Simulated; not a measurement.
Given:

SrVO$_{3}$:
```yaml
crystal:
  lattice:
    - [3.82537, 0.00000, 0.00000]
    - [0.00000, 3.82537, 0.00000]
    - [0.00000, 0.00000, 3.82537]
  atoms:
    - { symbol: Sr, position: [0.00000, 0.00000, 0.00000] }
    - { symbol: V, position: [0.50000, 0.50000, 0.50000] }
    - { symbol: O, position: [0.00000, 0.50000, 0.50000] }
    - { symbol: O, position: [0.50000, 0.50000, 0.00000] }
    - { symbol: O, position: [0.50000, 0.00000, 0.50000] }
```
The run is spin-polarised.

This is the HSE06-relaxed structure.

Task: All from plane-wave PAW HSE06, unless another level is named. Give the Bader charges.

Result: Sr +1.64, V +2.23, O -1.29 e.

Space group Pm-3m (cubic perovskite). The cell was relaxed with HSE06 under the symmetry of its start. Spin order of the final state: ferromagnetic, chosen from 3 collinear starts compared on coarse meshes with r²SCAN (ties went to the first, and starts can fall back to one state), not a proven ground state. Other orbital occupations within this spin state were not tried. The hybrid run found no gap, on a coarse k-mesh.

Potentials: the later of the program's two PAW sets.
